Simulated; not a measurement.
Values for one crystal, relaxed and computed with r²SCAN (plane waves, PAW); other levels are named.

| Property | Result |
|---|---|
| Volume per atom | 18.16 Å³ |
| Electronic character | metallic (no gap) |
| Pressure derivative B′ | 5.1 |
| Bulk modulus (Birch–Murnaghan fit) | 61.3 GPa |
| Gap with spin–orbit coupling | none (metallic) |
| Zone-centre stability | no imaginary mode at Γ |
| Highest zone-centre frequency | 23.5 meV |

Question: Which of these materials gives this?
(A) Co, Fd-3m (Co on 8a, Co on 16d)
(B) Bi, P4/nmm (Bi on 2c)
(C) Ni, fcc (Cu type)
(D) Ga, P2_1/m (Ga on 2e)

Answer: D, Ga, P2_1/m (Ga on 2e)

The first step of the workflow began from a Materials Project structure, measured or hypothetical; the Crystallography Open Database files this formula in space group No. 63, but the cells were not matched. It is not the phase usual at ambient conditions (space group No. 64). The cell lies within 0.08 Å of space group Cmcm, so the lower symmetry may be a remainder of the relaxation. The cell was relaxed with r²SCAN under the symmetry of its start. Scalar-relativistic: spin–orbit coupling is off unless named, which matters more the heavier the elements.

Potentials: the earlier of the program's two PAW sets. The files were generated under PBE; for other functionals the program regenerates the frozen cores, and for LDA and PBEsol the local potential too.
